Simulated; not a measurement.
BN (space group Fmm2)

```cif
data_B4N4
_chemical_formula_sum 'B4 N4'
_space_group_name_H-M_alt 'Fmm2'
_space_group_IT_number 42
_space_group_name_Hall 'F 2 -2'
_cell_length_a 2.50201
_cell_length_b 6.58597
_cell_length_c 4.32664
_cell_angle_alpha 90.000
_cell_angle_beta 90.000
_cell_angle_gamma 90.000
loop_
_space_group_symop_operation_xyz
  'x, y, z'
  '-x, -y, z'
  '-x, y, z'
  'x, -y, z'
  'x, y+1/2, z+1/2'
  '-x, -y+1/2, z+1/2'
  '-x, y+1/2, z+1/2'
  'x, -y+1/2, z+1/2'
  'x+1/2, y, z+1/2'
  '-x+1/2, -y, z+1/2'
  '-x+1/2, y, z+1/2'
  'x+1/2, -y, z+1/2'
  'x+1/2, y+1/2, z'
  '-x+1/2, -y+1/2, z'
  '-x+1/2, y+1/2, z'
  'x+1/2, -y+1/2, z'
loop_
_atom_site_label
_atom_site_type_symbol
_atom_site_symmetry_multiplicity
_atom_site_Wyckoff_symbol
_atom_site_fract_x
_atom_site_fract_y
_atom_site_fract_z
_atom_site_occupancy
B1 B 4 a 0.00000 0.00000 0.00012 1
N1 N 4 a 0.00000 0.00000 0.66658 1
```
(The calculation used a cell of 2 atoms; values per cell refer to that cell.)

E(V) scan at fixed shape, V₀ the volume above. The atoms relax within the cell's symmetry.

Method: r2SCAN+rVV10 (plane waves to 500 eV, PAW, scalar-relativistic). k mesh 17×17×17 (Γ-centred), Fermi-Dirac smearing 0.05 eV. E stands for the smeared free energy. BN was relaxed with its symmetry unable to fall. This structure of BN comes from the Materials Project and wasn't matched to a measured cell, so whether it has been observed is unchecked; the measured ambient cells at hand have space group No. 186 or 194 or 216. ΔE is measured from the relaxed starting cell.

Predict the ΔE (meV/atom) at V/V₀ = 0.925, 0.950, 1.050, 1.075, 1.100.


```
V/V₀   ΔE (meV/atom)
-----  -------------
0.925           44.6
0.950           19.0
1.050           16.3
1.075           35.5
1.100           60.8
```

(A scan under strain: stresses follow from slopes of the energy per volume, elastic moduli from its curvatures.)
